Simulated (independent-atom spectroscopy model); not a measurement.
# Data sheet for YbAl₄Mo₂ from an independent-atom model

Density 6.414 g/cm³ (from a DFT-relaxed cell); formula mass 473 g/mol; mass fractions Yb 36.6 %, Al 22.8 %, Mo 40.6 %.

**Photoelectron survey.** Simulated survey. Each area is atoms × Dirac-Hartree-Slater cross section × dipole angular factor (unpolarised light) × TPP-2M mean free path, with flat transmission and tabulated elemental binding energies, so there are no chemical shifts. The TPP-2M gap parameter is set to 0, which shortens the paths if the solid is an insulator. At this photon energy non-dipole terms are ignored and TPP-2M is extrapolated. Listed are full shells bound by more than 14 eV, with kinetic energy above 150 eV and area above 1 % of the strongest (a doublet is listed only if both partners pass the cuts on binding and kinetic energy, and then whole if its stronger partner passes 1 %); Auger lines and the 2s levels of N, O and F are left out, and shallow levels are bands in real solids.

Conditions: photon energy 2984.3 eV, 54.7° between source and analyser.

| binding energy (eV) | assignment | relative intensity |
| --- | --- | --- |
| 24.1 | Yb 5p3/2 | 2.8 |
| 30.3 | Yb 5p1/2 | 1.5 |
| 35.5 | Mo 4p3/2 | 6.0 |
| 37.6 | Mo 4p1/2 | 3.2 |
| 52.0 | Yb 5s | 1.5 |
| 63.2 | Mo 4s | 3.9 |
| 72.6 | Al 2p | 3.2 |
| 117.8 | Al 2s | 8.8 |
| 182.4 | Yb 4d5/2 | 25.2 |
| 191.2 | Yb 4d3/2 | 18.1 |
| 227.9 | Mo 3d5/2 | 17.7 |
| 231.1 | Mo 3d3/2 | 12.4 |
| 339.7 | Yb 4p3/2 | 20.7 |
| 388.7 | Yb 4p1/2 | 10.2 |
| 394.0 | Mo 3p3/2 | 38.4 |
| 411.6 | Mo 3p1/2 | 20.4 |
| 480.5 | Yb 4s | 8.2 |
| 506.3 | Mo 3s | 19.6 |
| 1528.0 | Yb 3d5/2 | 100.0 |
| 1559.0 | Al 1s | 90.5 |
| 1576.0 | Yb 3d3/2 | 69.4 |
| 1950.0 | Yb 3p3/2 | 42.9 |
| 2173.0 | Yb 3p1/2 | 16.4 |
| 2398.0 | Yb 3s | 8.9 |
| 2520.0 | Mo 2p3/2 | 86.3 |
| 2625.0 | Mo 2p1/2 | 38.7 |

**X-ray fluorescence.** Simulated primary fluorescence of a thick homogeneous sample (Sherman equation, xraylib cascade cross sections); no secondary enhancement or detector response. Only a fixed set of main lines is modelled (Kα, Kβ; from Sc Lℓ, Lη, Lα, Lβ1-4,6,15, Lγ1-3; from Gd Mα and Mβ, which are rough), and Siegbahn partners within 80 eV are merged at their weighted mean. Lines under 1 keV or 0.3 % are left out.

Conditions: 59.54 keV photons, incidence 45°, take-off 45° from the surface.

```
energy (keV)  assignment  relative intensity  depth (μm)
       7.411    Yb Lα1,2                 2.7         6.9
       8.313      Yb Lβ4                0.97         9.3
       8.402      Yb Lβ1                 2.5         9.6
       8.537      Yb Lβ3                 1.4          10
       8.757   Yb Lβ2,15                0.72          11
       9.780      Yb Lγ1                0.40         8.6
      10.121    Yb Lγ2,3                0.45         7.5
      17.374      Mo Kα2                51.7          26
      17.479      Mo Kα1               100.0          27
      19.601    Mo Kβ1,3                33.8          35
      19.965      Mo Kβ2                 5.3          37
```

The depth is the 1/e sampling depth of each line in this geometry.

**Electron-excited X-ray lines.** Line intensities are computed for a thin foil, without absorption or detector efficiency. Only a fixed set of main lines is modelled (Kα, Kβ; from Sc Lℓ, Lη, Lα, Lβ1-4,6,15, Lγ1-3; from Gd Mα and Mβ, which are rough), and Siegbahn partners within 80 eV are merged at their weighted mean. Lines under 0.5 % are left out.

Conditions: 200 keV beam, spectrum up to 20 keV.

Peaks as energy (keV) (assignment, relative intensity): 1.487 (Al Kα1,2, 100.0), 1.522 (Yb Mα1,2, 51.2), 1.554 (Al Kβ1,3, 1.3), 1.570 (Yb Mβ, 13.2), 2.016 (Mo Lℓ, 2.5), 2.120 (Mo Lη, 0.76), 2.293 (Mo Lα1,2, 66.9), 2.395 (Mo Lβ1, 24.1), 2.467 (Mo Lβ3,4, 5.3), 2.518 (Mo Lβ2,15, 2.3), 2.623 (Mo Lγ1, 0.83), 2.831 (Mo Lγ2,3, 0.84), 6.545 (Yb Lℓ, 1.4), 7.411 (Yb Lα1,2, 30.7), 8.313 (Yb Lβ4, 2.5), 8.402 (Yb Lβ1, 12.8), 8.537 (Yb Lβ3, 3.3), 8.757 (Yb Lβ2,15, 5.2), 9.780 (Yb Lγ1, 2.3), 10.121 (Yb Lγ2,3, 1.4), 17.374 (Mo Kα2, 10.1), 17.479 (Mo Kα1, 19.3), 19.601 (Mo Kβ1,3, 4.9), 19.965 (Mo Kβ2, 0.75).

**Electron mean free paths.** Computed with TPP-2M (inelastic) and free-atom Dirac partial waves (elastic, transport); the effective attenuation length for overlayers is L = λ(1 − 0.738 ω) with albedo ω = λ/(λ + λ_tr). The TPP-2M gap parameter is set to 0, which shortens the paths if the solid is an insulator. Both formulas are extrapolated above 2 keV.

TPP-2M valence count per formula unit: 32; free-electron plasmon energy 19.0 eV.

```csv
energy (eV),inelastic λ (nm),elastic (nm),transport (nm),albedo,attenuation length (nm)
100,0.505,0.243,0.833,0.377,0.364
200,0.674,0.367,1.38,0.329,0.511
700,1.52,0.763,3.94,0.278,1.21
1000,1.98,0.940,5.82,0.253,1.61
1240,2.33,1.07,7.55,0.236,1.92
1650,2.91,1.27,10.7,0.213,2.45
2000,3.39,1.44,13.7,0.198,2.89
10000,12.8,4.24,140,0.084,12.0
```
